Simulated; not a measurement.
A starting guess for Yb:

```yaml
crystal:
  lattice:
    - [0.00000, 2.74500, 2.74500]
    - [2.74500, 0.00000, 2.74500]
    - [2.74500, 2.74500, 0.00000]
  atoms:
    - { symbol: Yb, position: [0.00000, 0.00000, 0.00000], spin: 1.0 }
```

Q: What pressure does plane-wave PAW LDA find here?

A: -4.5 GPa.

Q: Cell and atoms are relaxed under the start's symmetry. What changes?

A: The volume shrinks by 28.4 % and the energy changes by -210 meV/atom; space group Fm-3m. Structure at the end of this first relaxation, on a coarse k-mesh:
```yaml
crystal:
  lattice:
    - [0.00000, 2.45589, 2.45589]
    - [2.45589, 0.00000, 2.45589]
    - [2.45589, 2.45589, 0.00000]
  atoms:
    - { symbol: Yb, position: [0.00000, 0.00000, 0.00000] }
```

The LDA relaxation kept the symmetry of its start. The workflow began spin-polarised and lost its moments. The 4f shell is in the valence. No Hubbard U is applied. Scalar-relativistic: spin–orbit coupling is off unless named, which matters more the heavier the elements.

Potentials: the later of the program's two PAW sets.
